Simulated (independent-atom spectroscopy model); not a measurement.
# X-ray reflectivity of InSb / Nb₂O₅ / AlN / WSe₂ / Al₂O₃

Simulated: specular X-ray reflectivity by Parratt recursion with Névot-Croce roughness and Henke factors; no beam divergence or background; θ is the grazing angle of incidence, not 2θ. Photon energy 10000 eV; layers from the top.

```tsv
layer	density (g/cm³)	thickness (nm)	roughness of its top (nm)
InSb	5.53	7.22	0.92
Nb₂O₅	4.37	7.53	0.72
AlN	3.19	4.84	0.11
WSe₂	8.12	2.18	0.43
Al₂O₃	3.95	substrate	0.43
```

(θ (°), log₁₀ R): (0.090, -0.02), (0.130, -0.04), (0.170, -0.06), (0.210, -0.10), (0.250, -0.66), (0.290, -0.77), (0.330, -1.12), (0.370, -2.40), (0.410, -1.69), (0.450, -1.57), (0.490, -2.03), (0.530, -3.21), (0.570, -2.40), (0.610, -2.31), (0.650, -2.80), (0.690, -3.93), (0.730, -2.93), (0.770, -2.84), (0.810, -3.28), (0.850, -4.23), (0.890, -3.43), (0.930, -3.26), (0.970, -3.48), (1.010, -3.83), (1.050, -3.73), (1.090, -3.66), (1.130, -3.86), (1.170, -4.30), (1.210, -4.47), (1.250, -4.37), (1.290, -4.53), (1.330, -5.08), (1.370, -6.18), (1.410, -5.70), (1.450, -5.63), (1.490, -5.86), (1.530, -5.79), (1.570, -5.65), (1.610, -5.71), (1.650, -5.93)

The reflectivity stays below one half from 0.25° on. Away from its ends the grid shows 8 minima deeper than 0.02 in log₁₀ R, and log₁₀ R is -5.9 at 1.65°.
